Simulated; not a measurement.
Values for one crystal, relaxed and computed with DFT-r²SCAN with PAW potentials; other levels are named.

- Volume per atom: 26.79 Å³
- Band gap: 0.13 eV (indirect)
- Hole effective mass, band 2 of 2 at the edge: 0.28 along x, 3.2 along z (mₑ)
- Conduction-band minimum: off the standard path, at k = (0.104, 0.438, -0.250)
- Hole effective mass, band 1 of 2 at the edge: 0.89 along x, 3.2 along z (mₑ)
- Valence-band maximum: at Γ
- Smallest direct gap on the standard path: 0.29 eV

Question: Pick the material that matches.
A. Cs2RbAsF6, Fm-3m (Cs on 8c, Rb on 4b, As on 4a, F on 24e)
B. RbTmS2, R-3m (Tm on 3b, S on 6c, Rb on 3a)
C. B6P, R-3m (B on 18h, B on 18h, P on 6c)
D. RbSc5Te8, C2/m (Pearson symbol mS28)

Answer: B, RbTmS2, R-3m (Tm on 3b, S on 6c, Rb on 3a)

The workflow started from an entry of the Crystallography Open Database (COD, 293 K). Whether it is the stable phase at ambient conditions was not checked. Symmetry was held in the r²SCAN relaxation; whether a distortion lowers the energy is not shown. The final state is ferromagnetic, the only order run, not a proven ground state. The cell computed holds one magnetic atom, so no antiferromagnetic order was within reach. Caveat: open 4f shells can settle in a state that is not the lowest. Other orbital occupations within this spin state were not tried. No Hubbard U is applied. Scalar-relativistic: spin–orbit coupling is off unless named, which matters more the heavier the elements.

Potentials: the later of the program's two PAW sets.
